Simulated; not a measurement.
## Frozen-phonon scan for TiPbO3 (tetragonal-perovskite type, space group P4mm)

TiPbO3 (tetragonal-perovskite type, space group P4mm)

```
TiPbO3
1.0
    7.67810     0.00000     0.00000
    0.00000     3.83905     0.00000
    0.00000     0.00000     4.78148
Ti Pb O
2 2 6
Direct
  0.25000   0.50000   0.48107
  0.75000   0.50000   0.48107
  0.00000   0.00000   0.04008
  0.50000   0.00000   0.04008
  0.25000   0.50000   0.84497
  0.75000   0.50000   0.84497
  0.25000   0.00000   0.36994
  0.75000   0.00000   0.36994
  0.00000   0.50000   0.36994
  0.50000   0.50000   0.36994
```

The atoms are displaced by Q × the pattern below (from a DFPT mode at X = (0.5, 0.0, 0.0), largest move 1; Q in Å), at fixed cell. (q is in reciprocal vectors of the primitive cell; the cell shown is doubled to hold the pattern.)

| atom | x | y | z |
|---|---|---|---|
| Ti1 | 0.000 | 0.000 | -0.204 |
| Ti2 | 0.000 | 0.000 | 0.204 |
| Pb3 | -0.025 | 0.000 | 0.000 |
| Pb4 | 0.025 | 0.000 | 0.000 |
| O5 | 0.000 | 0.000 | 0.264 |
| O6 | 0.000 | 0.000 | -0.264 |
| O7 | 0.000 | 0.000 | 0.149 |
| O8 | 0.000 | 0.000 | -0.149 |
| O9 | 1.000 | 0.000 | 0.000 |
| O10 | -1.000 | 0.000 | 0.000 |

Computed with PBE (plane waves to 420 eV, PAW, scalar-relativistic). k mesh 5×9×7 (Γ-centred), Fermi-Dirac smearing 0.05 eV. The energy includes the smearing's −TS. Stress and pressure are positive under compression. Left out: 6 of 13 points, with atoms too close for the PAW data. Spin-orbit coupling is left out, though Pb is heavy. TiPbO3 is run without spin polarisation. TiPbO3 was relaxed with its symmetry unable to fall. The zero of ΔE is the undisplaced structure.

```csv
Q (Å),ΔE (meV/cell),P (GPa),−dE/dQ from forces (eV/Å)
-0.090,220.6,0.81,4.968
-0.060,97.3,0.36,3.263
-0.030,24.2,0.09,1.617
0.000,0.0,0.00,0.000
0.030,24.2,0.09,-1.617
0.060,97.3,0.36,-3.263
0.090,220.6,0.81,-4.968
```

Summary:

The energy at Q = 0.090 Å comes out as 220.6 meV/cell. Space group of the distorted cell: Pmm2 (No. 25), lowered from P4mm. Symmetry of the curve: even: the same for both signs. Shape of the curve: a single well with its minimum at or next to zero displacement. Harmonic wavenumber from the curvature (finite differences): 611 cm⁻¹. Wavenumber by perturbation theory (DFPT, on another k mesh): 611 cm⁻¹.

(A displaced cell: forces are minus the slopes of the energy, force constants its curvatures, and phonons follow from these.)
